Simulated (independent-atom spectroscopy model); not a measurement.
Calculated for a thin film: kinematic factor at the mean atomic weight, Rutherford cross section in the laboratory frame with L'Ecuyer screening, area = atoms × cross section. Energy loss, isotope splitting and nuclear resonances are left out, resolution is ideal, and atoms about as light as the ion give no peak. Conditions: 3 MeV ⁷Li ions, scattering angle 170°.

Task: Which composition gives this spectrum?

| energy (keV) | relative intensity |
| --- | --- |
| 2341 | 100.0 |
| 2517 | 91.6 |

In this model the signal per atom, relative to the largest, is 0.546 for the peak at 2341, 1.00 for the peak at 2517.

A. Tb₂Cd
B. TbCd
C. TbCd₂
D. TbCd₃

Result: C. Assignments: 2341 Cd, 2517 Tb. Intensity over signal per atom gives Cd 100.0/0.546 ≈ 180, Tb 91.6/1.00 ≈ 92, in the ratio 2 : 1.
